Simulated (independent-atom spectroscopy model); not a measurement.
Simulated ion backscattering from a thin film (Rutherford cross sections with L'Ecuyer screening, mean atomic weights, no energy loss or resonances); ideal resolution, and atoms about as light as the ion give no peak. Conditions: 1.5 MeV ⁴He ions, scattering angle 120°.

Problem. Which composition gives this spectrum?

```
energy (keV)  relative intensity
        1262                16.0
        1391                69.8
        1410               100.0
```

In this model the signal per atom, relative to the largest, is 0.160 for the peak at 1262, 0.698 for the peak at 1391, 1.00 for the peak at 1410.

A. TbGaPt
B. Tb₃Ga₉Pt₂
C. Tb₄Ga₁₂Pt
D. Tb₆Ga₁₉Pt₃

Solution. A. Assignments: 1262 Ga, 1391 Tb, 1410 Pt. Intensity over signal per atom gives Ga 16.0/0.160 ≈ 100, Tb 69.8/0.698 ≈ 100, Pt 100.0/1.00 ≈ 100, in the ratio 1 : 1 : 1.
